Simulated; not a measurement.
Input file for the program:

Input:
```yaml
crystal:
  lattice:
    - [3.18319862, 0.0, 0.0]
    - [0.0, 3.8510901809, 0.0]
    - [0.0, 0.0, 7.7571353931]
  atoms:
    - { symbol: Cr, position: [0.0, 0.0, 0.1082802592] }
    - { symbol: Cr, position: [0.5, 0.5, 0.8917197408] }
    - { symbol: Cl, position: [0.0, 0.5, 0.6739516886] }
    - { symbol: Cl, position: [0.5, 0.0, 0.3260483114] }
    - { symbol: O, position: [0.5, 0.0, 0.9466308092] }
    - { symbol: O, position: [0.0, 0.5, 0.0533691908] }
kpoints:
  mp_grid: { grid: [9, 7, 4] }
  band_path:
    path:
      - [[0.0, 0.0, 0.0], [0.5, 0.0, 0.0], [0.5, 0.5, 0.0], [0.0, 0.5, 0.0], [0.0, 0.0, 0.0], [0.0, 0.0, 0.5], [0.5, 0.0, 0.5], [0.5, 0.5, 0.5], [0.0, 0.5, 0.5], [0.0, 0.0, 0.5]]  # Γ-X-S-Y-Γ-Z-U-R-T-Z
      - [[0.5, 0.0, 0.0], [0.5, 0.0, 0.5]]  # X-U
      - [[0.0, 0.5, 0.0], [0.0, 0.5, 0.5]]  # Y-T
      - [[0.5, 0.5, 0.0], [0.5, 0.5, 0.5]]  # S-R
      - [VBM, CBM]
    npoints: 9
hamiltonian:
  xc: r2scan
  dispersion: d4
  pseudopotentials: { kind: paw }
magnetization: { spin_polarized: true }
scf:
  n_extra_bands: 15
  convergence: { dr2_threshold: 0.0000000001 }
  occupations: { method: gaussian, width: 0.02 }
checkpoint: { write: static.run }
output:
  forces: true
  stress: true
  eigenvalues: true
  cutoff_correction: 700 eV
  dos:
    e_range: [-15.0, 12.0]
    de: 0.05
    nscf_kmesh: { grid: [13, 11, 6] }
    projected: { site_lists: { cell: [Cl, Cr, O] } }
```

Output (shortened):

```
Pseudopotential: Cr, paw, valence charge 14
Pseudopotential: Cl, paw, valence charge 7
Pseudopotential: O, paw, valence charge 6
Functional definition: r2SCAN
Crystal: 6 atoms, lattice volume = 95.093 Å³
Basis set: ecut = 500 eV, 2385 PW (Γ), exchange–correlation on 96×120×240 points (64 copies of the dense FFT grid, shifted against one another)
Bands: 42, of which v1, the nominal top of the filled ones, is band 27 counted from 1 (26 counted from 0)
Symmetry: 8 space group operations
Space group: Pmmn (ITA 59), of the structure as read, at distance tolerance 4.6e-5 Å
k-points: 60 of 252
SCF iter   1: F=—  HF=-10073.564159 eV  |F-HF|=—  |Δ(HF+E_count)|=         —  Δρ=6.77e-2 (↑6.77e-2 ↓2.70e-2)  dr2=1.33e1  dr2_τ=8.48e-2  dr2_m=1.08e0  M=6.000 μB ∫|m|=6.263 μB  β_m=1.00  ethr=3.10e-3  ⟨swp⟩=6.5  Hψ=21854  notcnv=0  defer=8
Mixer restart at iter 1: flushing history
preconditioner: auto → Kerker (q_TF=auto, 2.483 Å⁻¹)
spin=Collinear: Kerker preconditioning applied to the charge; magnetization (m = ρ↑ − ρ↓) channel mixes plain (no charge-response kernel on spin).
SCF iter   2: F=—  HF=-10074.166928 eV  |F-HF|=—  |Δ(HF+E_count)|=   6.03e-1  Δρ=2.30e-2 (↑2.30e-2 ↓2.17e-2)  dr2=7.35e0  dr2_τ=1.55e-2  dr2_m=2.18e-2  M=6.000 μB ∫|m|=6.261 μB  β_m=1.00  ethr=3.10e-3  ⟨swp⟩=2.1  Hψ=10122  notcnv=0  defer=945  κ⁻¹=1.0e0(r=1)
preconditioner: auto → Resta (q_TF=auto, 2.483 Å⁻¹)
spin=Collinear: Resta preconditioning applied to the charge; magnetization (m = ρ↑ − ρ↓) channel mixes plain (no charge-response kernel on spin).
SCF iter   3: F=—  HF=-10075.283600 eV  |F-HF|=—  |Δ(HF+E_count)|=    1.12e0  Δρ=1.38e-2 (↑1.38e-2 ↓1.38e-2)  dr2=2.29e0  dr2_τ=6.95e-3  dr2_m=3.04e-3  M=6.000 μB ∫|m|=6.207 μB  β_m=1.00  ethr=3.10e-3  ⟨swp⟩=2.2  Hψ=7052  notcnv=0  defer=947  κ⁻¹=1.8e-1(r=2)
SCF iter   4: F=—  HF=-10076.412646 eV  |F-HF|=—  |Δ(HF+E_count)|=    1.13e0  Δρ=1.16e-2 (↑9.09e-3 ↓1.16e-2)  dr2=5.00e-1  dr2_τ=2.94e-3  dr2_m=4.66e-3  M=6.000 μB ∫|m|=6.168 μB  β_m=1.00  ethr=3.10e-3  ⟨swp⟩=2.0  Hψ=7202  notcnv=0  defer=960  κ⁻¹=2.4e-2(r=3)
SCF iter   5: F=—  HF=-10076.957283 eV  |F-HF|=—  |Δ(HF+E_count)|=   5.45e-1  Δρ=5.99e-3 (↑5.99e-3 ↓5.42e-3)  dr2=8.60e-2  dr2_τ=1.51e-3  dr2_m=9.15e-4  M=6.000 μB ∫|m|=6.165 μB  β_m=1.00  ethr=9.27e-4  ⟨swp⟩=2.7  Hψ=9446  notcnv=0  defer=960  κ⁻¹=2.0e-3(r=4)
SCF iter   6: F=—  HF=-10077.077465 eV  |F-HF|=—  |Δ(HF+E_count)|=         —  Δρ=3.14e-3 (↑2.99e-3 ↓3.14e-3)  dr2=2.35e-2  dr2_τ=6.31e-4  dr2_m=4.95e-5  M=6.000 μB ∫|m|=6.170 μB  β_m=1.00  ethr=1.59e-4  ⟨swp⟩=2.1  Hψ=7207  notcnv=0  defer=960
Mixer restart at iter 6: flushing history
SCF iter   7: F=—  HF=-10077.097728 eV  |F-HF|=—  |Δ(HF+E_count)|=   2.03e-2  Δρ=2.45e-3 (↑2.45e-3 ↓2.42e-3)  dr2=1.77e-2  dr2_τ=2.86e-4  dr2_m=4.60e-6  M=6.000 μB ∫|m|=6.170 μB  β_m=1.00  ethr=4.35e-5  ⟨swp⟩=2.0  Hψ=6176  notcnv=0  defer=960  κ⁻¹=1.0e0(r=1)
SCF iter   8: F=—  HF=-10077.125720 eV  |F-HF|=—  |Δ(HF+E_count)|=   2.80e-2  Δρ=8.57e-4 (↑8.57e-4 ↓8.08e-4)  dr2=3.06e-3  dr2_τ=2.10e-5  dr2_m=2.87e-5  M=6.000 μB ∫|m|=6.167 μB  β_m=1.00  ethr=3.27e-5  ⟨swp⟩=2.1  Hψ=7799  notcnv=0  defer=960  κ⁻¹=4.7e-2(r=2)
SCF iter  21: F=-10077.126054 eV  HF=-10077.126054 eV  |F-HF|=2.91e-11  |Δ(HF+E_count)|=  1.16e-10  Δρ=1.52e-7 (↑1.52e-7 ↓1.07e-7)  dr2=5.63e-11  dr2_τ=9.65e-13  dr2_m=7.60e-13  M=6.000 μB ∫|m|=6.166 μB  ethr=1.00e-12  ⟨swp⟩=10.7  Hψ=25431  notcnv=0
SCF 1 converged in 21 iterations: F = -10077.126054 eV  dr2 = 5.63e-11
Stability not checked (another_mixer)
NSCF: frozen V_eff on 64 k-points
NSCF: frozen V_eff on 64 k-points
NSCF: frozen V_eff on 64 k-points
NSCF: frozen V_eff on 6 k-points
NSCF: frozen V_eff on 18 k-points
NSCF: frozen V_eff on 10 k-points
NSCF: frozen V_eff on 18 k-points
NSCF: frozen V_eff on 10 k-points
NSCF: frozen V_eff on 11 k-points
NSCF: frozen V_eff on 11 k-points
NSCF: frozen V_eff on 3 k-points
NSCF: frozen V_eff on 122 k-points
NSCF: frozen V_eff on 168 k-points
SCF converged after 21 iterations
Magnetization: 6.0000 μB (30.0000 up, 24.0000 down)
Absolute magnetization: 6.1662 μB (∫|ρ↑−ρ↓|, with the PAW one-centre terms)
Spin contamination: 0.0383 ħ² per cell (⟨S²⟩ above its minimum at these occupations)
Per-site moments (μB) at R_I (Å): [(2.4386165857067015, 0.8134892729555148), (2.438616585706702, 0.8134892729555148), (0.009455421750770092, 0.9573888705437569), (0.009455421750769735, 0.9573888705437565), (0.0207603295174192, 0.8134892729555148), …
Free energy (F): -10077.126054 eV
Harris-Foulkes:  -10077.126054 eV  (|F-HF|=2.91e-11)
Internal energy: -10077.126054 eV  (E = F + TS)
E sigma→0 (E₀):  -10077.126054 eV
Estimated correction to a cutoff of 700 eV: -0.015696 eV
Fermi energy:    7.488066 eV
--- Per-component energies (eV) ---
  E_band       = -719.811388
  E_kinetic    = 1355.236166
  E_local      = -7910.997677  (includes V_loc(G=0)·N_el)
  E_nonlocal   = 315.091575
  E_hartree    = 3452.292601
  E_xc         = -628.040353
  E_vxc        = -876.333378  (∫ρ·V_xc dr)
  E_paw        = -4061.207572  (= ΣΔE_a)
  E_vpaw       = -559.399992  (= ΣTr[D̂ρ^β])
  E_aug_tail   = 0.002404  (compensation charges beyond the density's cutoff)
  E_vtau       = 52.004470  (kinetic-family band-sum trace: ∫τ·v_τ [+ j·A + Jᵃ·Aᵃ] dr)
  E_ewald      = -2597.996074
  E_disp       = -0.625773  (pairwise vdW)
  E_core_change = -0.881350  (= ΣΔE_core)
  E_smearing   =  0.000000  (= −TS)
  E_closure    = 0.000000  (closes the sum)
  Σ components = -10077.126054   (vs F -10077.126054, Δ=0.00e0)
  [band-id]    e_kinetic+e_local+e_nonlocal+2·e_hartree+e_vxc+e_vpaw+e_augmentation_tail+e_vtau = -719.811231   (vs E_band -719.811388, Δ=1.57e-4)
--- Forces (eV/Å), atoms counted from 1 ---
  atom   1  Cr     0.00000000     0.00000000     0.00195936
  atom   2  Cr     0.00000000     0.00000000    -0.00195936
  atom   3  Cl     0.00000000     0.00000000     0.00117195
  atom   4  Cl     0.00000000     0.00000000    -0.00117195
  atom   5  O      0.00000000     0.00000000    -0.00244791
  atom   6  O      0.00000000     0.00000000     0.00244791
  max |Σ_I F_I| component: 8.67e-19 eV/Å
--- Stress (GPa, compression-positive) ---
        0.012514       0.000000       0.000000
        0.000000      -0.004886       0.000000
        0.000000       0.000000      -0.003087
  P = ⅓ Tr σ = 0.0015 GPa (0.015 kbar)
--- Band table (eV; the first three rows and the last of 120) ---
  k-point 0 ↑: bands = ["-69.2825", "-69.2661", "-39.5085", "-39.4900", "-39.4738", "-39.4526", "-39.4328", "-39.4208", "-14.0434", "-12.7940", "-9.4170", "-9.2672", "-0.0774", "0.3157", "0.9761", "1.0859", "2.4825", "2.7216", "3.4267", "3.4777", "3.7091", …
  k-point 1 ↑: bands = ["-69.2825", "-69.2661", "-39.5085", "-39.4900", "-39.4738", "-39.4526", "-39.4328", "-39.4208", "-14.0430", "-12.7940", "-9.4680", "-9.2139", "-0.0774", "0.2007", "1.0868", "1.0959", "2.4710", "2.8802", "3.3362", "3.5842", "3.7059", …
  k-point 2 ↑: bands = ["-69.2825", "-69.2661", "-39.5085", "-39.4900", "-39.4738", "-39.4526", "-39.4328", "-39.4208", "-14.0426", "-12.7939", "-9.5032", "-9.1765", "-0.0774", "0.1124", "1.0876", "1.1854", "2.4598", "3.2137", "3.2933", "3.4629", "3.6491", …
  k-point 59 ↓: bands = ["-65.5830", "-65.5823", "-35.8668", "-35.8657", "-35.7137", "-35.7076", "-35.6839", "-35.6789", "-12.9177", "-12.8670", "-8.7274", "-8.7165", "-0.1641", "-0.0827", "1.7252", "1.7448", "1.9003", "2.1307", "2.4835", "2.5691", "3.1127", …
```

Cost: around 4 core-minutes (rough) on shared cores.

The workflow started from a Materials Project entry (that database holds measured and hypothetical structures alike); the Crystallography Open Database copy checked does not list it. Whether it is the stable phase at ambient conditions was not checked. The cell was relaxed with r²SCAN+D4 under the symmetry of its start; its stability against distortions is not shown here. The run started spin-polarised, from site moments left out of the input above. Spin order of the final state: ferromagnetic, chosen from 4 collinear starts compared on coarse meshes (ties went to the first, and starts can fall back to one state), not a proven ground state. Other orbital occupations within this spin state were not tried. No Hubbard U is applied.

Potentials: the later of the program's two PAW sets.

The program is a plane-wave DFT code.
